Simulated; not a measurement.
Profile along the Ag–Ag line in LaAg2 (space group Imma)

LaAg2 (space group Imma)

```
LaAg2
1.0
    4.66432    -3.53702     0.00000
    4.66432     3.53702     0.00000
   -2.39411     0.00000     4.07572
La Ag
2 4
Direct
  0.28741   0.28741   0.53750
  0.71259   0.71259   0.46250
  0.71036   0.12017   0.16528
  0.28964   0.87983   0.83472
  0.87983   0.28964   0.83472
  0.12017   0.71036   0.16528
```

Fields along a shortest Ag–Ag line of a (001) plane (2.90 Å), from Ag to Ag, interpolated on the slice's grid (step about 0.2 Å). Calculation: LDA (plane waves to 420 eV, PAW, scalar-relativistic). k mesh 9×9×12. These are valence fields of a PAW run, semicore shells included where kept as valence: close to a nucleus they are smooth pseudo fields. LaAg2 is run without spin polarisation. LaAg2 was relaxed with its symmetry unable to fall. The relaxation of LaAg2 began in C2/m and ended in this group. This structure of LaAg2 comes from the Materials Project and wasn't matched to a measured cell, so whether it has been observed is unchecked.

```json
[
 {"distance from Ag (Å)": "0.00", "valence electron density (e/Å³)": "21.21", "electron localisation function": "x"},
 {"distance from Ag (Å)": "0.14", "valence electron density (e/Å³)": "19.62", "electron localisation function": "x"},
 {"distance from Ag (Å)": "0.29", "valence electron density (e/Å³)": "15.63", "electron localisation function": "x"},
 {"distance from Ag (Å)": "0.44", "valence electron density (e/Å³)": "10.73", "electron localisation function": "x"},
 {"distance from Ag (Å)": "0.58", "valence electron density (e/Å³)": "6.21", "electron localisation function": "0.56"},
 {"distance from Ag (Å)": "0.72", "valence electron density (e/Å³)": "3.04", "electron localisation function": "0.47"},
 {"distance from Ag (Å)": "0.87", "valence electron density (e/Å³)": "1.32", "electron localisation function": "0.36"},
 {"distance from Ag (Å)": "1.02", "valence electron density (e/Å³)": "0.60", "electron localisation function": "0.26"},
 {"distance from Ag (Å)": "1.16", "valence electron density (e/Å³)": "0.34", "electron localisation function": "0.20"},
 {"distance from Ag (Å)": "1.30", "valence electron density (e/Å³)": "0.25", "electron localisation function": "0.18"},
 {"distance from Ag (Å)": "1.45", "valence electron density (e/Å³)": "0.22", "electron localisation function": "0.18"},
 {"distance from Ag (Å)": "1.59", "valence electron density (e/Å³)": "0.25", "electron localisation function": "0.18"},
 {"distance from Ag (Å)": "1.74", "valence electron density (e/Å³)": "0.35", "electron localisation function": "0.20"},
 {"distance from Ag (Å)": "1.89", "valence electron density (e/Å³)": "0.62", "electron localisation function": "0.26"},
 {"distance from Ag (Å)": "2.03", "valence electron density (e/Å³)": "1.29", "electron localisation function": "0.36"},
 {"distance from Ag (Å)": "2.17", "valence electron density (e/Å³)": "2.99", "electron localisation function": "0.46"},
 {"distance from Ag (Å)": "2.32", "valence electron density (e/Å³)": "6.29", "electron localisation function": "0.56"},
 {"distance from Ag (Å)": "2.47", "valence electron density (e/Å³)": "10.75", "electron localisation function": "x"},
 {"distance from Ag (Å)": "2.61", "valence electron density (e/Å³)": "15.60", "electron localisation function": "x"},
 {"distance from Ag (Å)": "2.75", "valence electron density (e/Å³)": "19.63", "electron localisation function": "x"},
 {"distance from Ag (Å)": "2.90", "valence electron density (e/Å³)": "20.12", "electron localisation function": "x"}
]
```

x: too close to a nucleus for the ELF to mean much.

Density on the Ag–Ag line (2.90 Å) at its midpoint: 0.22 e/Å³. ELF at that point: 0.2.
